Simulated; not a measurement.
Consider the following.

CuI:
```
CELL_PARAMETERS angstrom
      4.18701     0.00000     0.00000
     -2.09351     3.62606     0.00000
      0.00000     0.00000     6.89761
ATOMIC_POSITIONS crystal
  Cu 0.66667 0.33333 0.87373
  Cu 0.33333 0.66667 0.37373
  I  0.66667 0.33333 0.50127
  I  0.33333 0.66667 0.00127
```

This is the PBEsol-relaxed structure. Cartesian axes are those of the cell as given.

All from PBEsol (plane waves, PAW), unless another level is named. Estimate the Hill bulk and shear moduli.

49.0 and 16.7 GPa.

Predict the piezoelectric stress constants (proper, relaxed ions, C/m²).

e31 = e32 = 0.06, e33 = -0.05.

Next, the elastic constants (relaxed ions, GPa)?

C11 = 71.9, C12 = 40.0, C13 = 32.5, C33 = 88.1, C44 = 13.8.

Space group P6_3mc (wurtzite). The workflow started from a Materials Project entry (that database holds measured and hypothetical structures alike); the Crystallography Open Database files this formula in space group No. 186, but the cells were not matched. It is not the phase usual at ambient conditions (space group No. 216). Symmetry was held in the PBEsol relaxation; its stability against distortions is not shown here. No spin polarisation was allowed. Scalar-relativistic: spin–orbit coupling is off unless named, which matters more the heavier the elements.

Potentials: the later of the program's two PAW sets.
